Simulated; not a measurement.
Relaxed-ion elastic tensor of MgSiN$_{2}$ in space group Pna2_1 (No. 33; N on 4a, N on 4a, Si on 4a, Mg on 4a) in GPa (Voigt order), LDA in a plane-wave PAW code; density 3.21 g/cm³, 10.38 Å³ per atom.

```
 326   156  80.8   0.0   0.0   0.0
 156   319   122   0.0   0.0   0.0
80.8   122   333   0.0   0.0   0.0
 0.0   0.0   0.0   126   0.0   0.0
 0.0   0.0   0.0   0.0  88.3   0.0
 0.0   0.0   0.0   0.0   0.0   133
```

**Question.** Is the crystal mechanically stable?

**Answer.** Yes: the smallest eigenvalue of C is 88.3 GPa.

**Question.** Work out the Voigt, Reuss and Hill averages.

**Answer.** K_V = 188, K_R = 187, K_H = 188; G_V = 111, G_R = 106, G_H = 108 GPa.

**Question.** Give Young's modulus, Poisson's ratio, Pugh's ratio and the universal anisotropy index.

**Answer.** E = 9KG/(3K + G) = 272 GPa; ν = 0.26; K/G = 1.74 (near the Pugh limit of 1.75, no verdict); A_U = 5G_V/G_R + K_V/K_R − 6 = 0.25.

**Question.** Estimate the sound speeds and the Debye temperature.

**Answer.** v_l = √((K + 4G/3)/ρ) = 10200 m/s, v_t = √(G/ρ) = 5800 m/s, mean 6450 m/s; Θ = (h/k)(3n/4πV)^(1/3) v_m = 880 K.

**Question.** How much does each axis shrink under pressure?

**Answer.** Linear compressibilities β_i = Σ_j S_ij (j = 1 to 3): x 1.9, y 1.4, z 2.0 per TPa.

The LDA relaxation kept the symmetry of its start.

Potentials: the later of the program's two PAW sets.
